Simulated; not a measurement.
Formation energies at 0 K from plane-wave PAW r²SCAN, against the elements in the same set-up, with no fitted corrections:

```
phase                                         ΔH_f (eV/atom)
--------------------------------------------  --------------
AlAu4, P2_13 (Al on 4a, Au on 4a, Au on 12b)          -0.214
Al2Au, fluorite or antifluorite type                  -0.485
```

Is AlAu, P2_1/m (Al on 2e, Al on 2e, Au on 2e, Au on 2e) stable against these phases and the elements? Estimate its formation energy too.

Its ΔH_f is -0.407 eV/atom. The lowest competing mixture is 0.64 Al2Au + 0.36 AlAu4 (fractions of atoms) at -0.389 eV/atom, so it lies 18 meV/atom below it and is stable within this set. The known compounds Au2Al and Au8Al3, which lie between AlAu and AlAu4 in composition, are not in this set; they could lower the competing mixture and change the result.

Standing as an ambient phase not checked: AlAu, P2_1/m (Al on 2e, Al on 2e, Au on 2e, Au on 2e); AlAu4, P2_13 (Al on 4a, Au on 4a, Au on 12b). All cells were relaxed under the symmetry of their starts (and spin orders); stability against distortions was not tested throughout. Spin–orbit coupling is left out wherever it is not named.

Potentials: the later of the program's two PAW sets.

Formation energies count from the lowest solids of the elements computed at the same level, not from gases.
